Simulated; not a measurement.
EuZnSi:
```xyz
6
Lattice="4.2055 0.0000 0.0000 -2.1027 3.6421 0.0000 0.0000 0.0000 8.6234" Properties=species:S:1:pos:R:3 pbc="T T T"
Eu     0.0000     0.0000     4.3117
Eu     0.0000     0.0000     0.0000
Zn     0.0000     2.4280     2.1558
Zn     2.1027     1.2140     6.4675
Si     2.1027     1.2140     2.1558
Si     0.0000     2.4280     6.4675
```
The run started spin-polarised and ended ferromagnetic.

Relaxed with r²SCAN. Special points in fractions of this cell's reciprocal vectors: Γ (0.000, 0.000, 0.000); M (0.500, 0.000, 0.000); K (0.333, 0.333, 0.000); A (0.000, 0.000, 0.500); L (0.500, 0.000, 0.500); H (0.333, 0.333, 0.500).

### Question
List the band energies nearest the Fermi level at these points for plane-wave PAW r²SCAN.

### Answer
In eV from the Fermi level; about four levels below and three above (degenerate sets whole), none deeper than 8.9 eV; points with the same levels are listed once.

```
k                            below                          above
---  -----------------------------  -----------------------------
Γ ↑        -0.30 -0.30 -0.24 -0.24            0.17 0.24 1.06 1.06
M ↑  -0.25 -0.25 -0.22 -0.19 -0.16                 0.02 2.80 3.32
K ↑  -0.26 -0.26 -0.26 -0.20 -0.19            0.56 0.56 2.82 2.82
A ↑        -0.30 -0.30 -0.28 -0.28            0.18 0.18 0.18 0.18
L ↑        -0.16 -0.16 -0.13 -0.13            1.84 1.84 4.42 4.42
H ↑        -0.21 -0.21 -0.19 -0.19            0.06 0.06 4.05 4.05
Γ ↓        -3.76 -0.46 -0.38 -0.38                 0.48 0.48 0.93
M ↓        -1.87 -1.38 -1.15 -0.79                 0.18 0.33 2.78
K ↓        -3.61 -2.31 -0.87 -0.87            1.13 1.13 3.27 3.27
A ↓        -0.03 -0.03 -0.03 -0.03  2.05 2.05 2.74 2.74 2.74 2.74
L ↓        -1.54 -1.54 -0.92 -0.92            0.53 0.53 1.96 1.96
H ↓        -3.02 -3.02 -0.81 -0.81            0.76 0.76 4.50 4.50
```

Space group P6_3/mmc. The first step of the workflow began from a Materials Project structure, measured or hypothetical; the Crystallography Open Database files this formula in space group No. 194, but the cells were not matched. Whether it is the stable phase at ambient conditions was not checked. The cell was relaxed with r²SCAN under the symmetry of its start; its stability against distortions is not shown here. Spin order of the final state: ferromagnetic, chosen from 4 collinear starts compared on coarse meshes (ties went to the first, and starts can fall back to one state), not a proven ground state. Caveat: open 4f shells can settle in a state that is not the lowest. Other orbital occupations within this spin state were not tried. No Hubbard U is applied. Scalar-relativistic: spin–orbit coupling is off unless named, which matters more the heavier the elements.

Potentials: the later of the program's two PAW sets.
